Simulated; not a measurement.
LaNiO$_{3}$:
Space group R-3c, hexagonal axes (No. 167); a = 5.407 Å, b = 5.407 Å, c = 12.948 Å, α = 90.00°, β = 90.00°, γ = 120.00°

```tsv
atom	site	symmetry	x	y	z
La	6a	32	0.0000	0.0000	0.2500
Ni	6b	-3.	0.0000	0.0000	0.0000
O	18e	.2	0.5479	0.5479	0.2500
```
(The calculation used a cell of 10 atoms; values per cell refer to that cell.)

Relaxed at zero pressure with PBEsol (plane waves, PAW).

Task: The volume is raised by 9 % and shape and atoms relax at that volume. What pressure results, and how do the axes share the change?

Result: -13.6 GPa; a 3.0 %, b 3.0 %, c 2.7 %; the energy rises by 45 meV/atom.

Task: Give the new structure.

Result: 
Space group R-3c, hexagonal axes (No. 167); a = b = 5.571 Å, c = 13.296 Å, α = β = 90.00°, γ = 120.00°

```json
[
 {"atom": "La", "site": "6a", "symmetry": "32", "x": "0.0000", "y": "0.0000", "z": "0.2500"},
 {"atom": "Ni", "site": "6b", "symmetry": "-3.", "x": "0.0000", "y": "0.0000", "z": "0.0000"},
 {"atom": "O", "site": "18e", "symmetry": ".2", "x": "0.5589", "y": "0.5589", "z": "0.2500"}
]
```

The phase is kept; no other phase was compared at this pressure.

The first step of the workflow began from a Materials Project structure, measured or hypothetical; the Crystallography Open Database files this formula in space group No. 167, but the cells were not matched. Whether it is the stable phase at ambient conditions was not checked. The cell was relaxed with PBEsol under the symmetry of its start; of distortions, only those at the zone centre were tested. The workflow began spin-polarised and lost its moments. No Hubbard U is applied. Scalar-relativistic: spin–orbit coupling is off unless named, which matters more the heavier the elements.

Potentials: the later of the program's two PAW sets.
